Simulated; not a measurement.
Name crystals whose computed values (r²SCAN in a plane-wave PAW code) fall in these windows: B₀ by P(V) fit (GPa) 9.9 to 13; electron conductivity mass (mₑ) 0.16 to 0.21.



```
crystal                                      B₀ by P(V) fit (GPa)  electron conductivity mass (mₑ)
-------------------------------------------  --------------------  -------------------------------
Cs3Sb, Fm-3m (Cs on 8c, Cs on 4b, Sb on 4a)                  11.7                             0.19
```
Others may fit too.

Standing as an ambient phase not checked: Cs3Sb, Fm-3m (Cs on 8c, Cs on 4b, Sb on 4a). The cell was relaxed under the symmetry of its start. Spin–orbit coupling is left out wherever it is not named.

Potentials: the later of the program's two PAW sets.
